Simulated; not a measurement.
Property card for two-dimensional Ru

Ru:
```
Ru
1.0
    2.36312     0.00000     0.00000
    0.00000     2.36312     0.00000
    0.00000     0.00000    26.00000
Ru
1
Cartesian
  0.00000   0.00000  13.00000
```
The run is spin-polarised; directions of the spins, atom by atom: ↑.
Free-standing layer in the xy plane with vacuum along z and no interaction between images.

Method: DFT-r²SCAN+D4 with PAW potentials. Lattice and atoms are relaxed at this level; other levels are named.

### Structure

```json
{
 "In-plane lattice": "a = 2.363 Å",
 "distance_between_the_outermost_nuclei": "0.00 Å"
}
```

### Electronic structure

```json
{
  "electronic_character": "metallic",
  "work_function": "5.42 eV"
}
```

### Magnetism

```json
{
 "magnetic_order": "ferromagnetic",
 "net_moment": "0.55 μB per atom"
}
```

Space group P4/mmm (flat square-type). The layer was typed in or built on a layer type; whether it exists free-standing was not checked. It is flat by the symmetry kept. The cell was relaxed with r²SCAN+D4 under the symmetry of its start; whether a distortion lowers the energy is not shown. The final state is ferromagnetic, the only order run, not a proven ground state. Its moment is sensitive to k-mesh and smearing: 0.55 μB is for a 26×26 mesh with 0.1 eV Gaussian smearing, while a 16×16 mesh with 0.05 eV gave 0.42 μB at nearly the same lattice constant. The cell computed holds one magnetic atom, so no antiferromagnetic order was within reach. Other orbital occupations within this spin state were not tried. The pairwise dispersion correction was not fitted to metals.

Potentials: the later of the program's two PAW sets.
